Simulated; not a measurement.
EuPb3:
```yaml
crystal:
  lattice:
    - [4.93044, 0.00000, 0.00000]
    - [0.00000, 4.93044, 0.00000]
    - [0.00000, 0.00000, 4.93044]
  atoms:
    - { symbol: Pb, position: [0.00000, 0.50000, 0.50000] }
    - { symbol: Pb, position: [0.50000, 0.00000, 0.50000] }
    - { symbol: Pb, position: [0.50000, 0.50000, 0.00000] }
    - { symbol: Eu, position: [0.00000, 0.00000, 0.00000], spin: 7.0 }
```

Relaxed with r²SCAN. Special points in fractions of this cell's reciprocal vectors: Γ (0.000, 0.000, 0.000); X (0.000, 0.500, 0.000); M (0.500, 0.500, 0.000); R (0.500, 0.500, 0.500).

Q: List the band energies nearest the Fermi level at these points for the unnamed program at the r²SCAN level (PAW).

A: In eV from the Fermi level; about four levels below and three above (degenerate sets whole), none deeper than 8.9 eV; points with the same levels are listed once.

```json
[
 {"k": "Γ ↑", "below": "-0.61 -0.50 -0.50 -0.50", "above": "2.18 2.18 2.18"},
 {"k": "X ↑", "below": "-0.53 -0.53 -0.50 -0.45", "above": "0.42 0.42 1.21"},
 {"k": "M ↑", "below": "-0.56 -0.56 -0.56 -0.49", "above": "0.60 0.63 0.63"},
 {"k": "R ↑", "below": "-0.56 -0.53 -0.53 -0.53", "above": "1.89 3.50 3.50"},
 {"k": "Γ ↓", "below": "-7.03 -7.03 -2.57 -2.57 -2.57", "above": "1.82 1.82 1.82"},
 {"k": "X ↓", "below": "-2.10 -2.10 -1.01 -0.18", "above": "0.26 0.26 1.15"},
 {"k": "M ↓", "below": "-3.95 -1.02 -0.68 -0.68", "above": "0.40 0.57 0.57"},
 {"k": "R ↓", "below": "-4.44 -2.93 -2.93 -2.93", "above": "2.71 4.71 4.71"}
]
```

Space group Pm-3m (Cu3Au type). The workflow started from an entry of the Crystallography Open Database (COD). Whether it is the stable phase at ambient conditions was not checked. The r²SCAN relaxation kept the symmetry of its start; whether a distortion lowers the energy is not shown. Magnetic state: ferromagnetic, the only order run, not a proven ground state. The cell computed holds one magnetic atom, so no antiferromagnetic order was within reach. The 4f shell is in the valence, and the state reached may lie above the lowest one. Other orbital occupations within this spin state were not tried. No Hubbard U is applied. Spin–orbit coupling is left out wherever it is not named.

Potentials: the later of the program's two PAW sets.
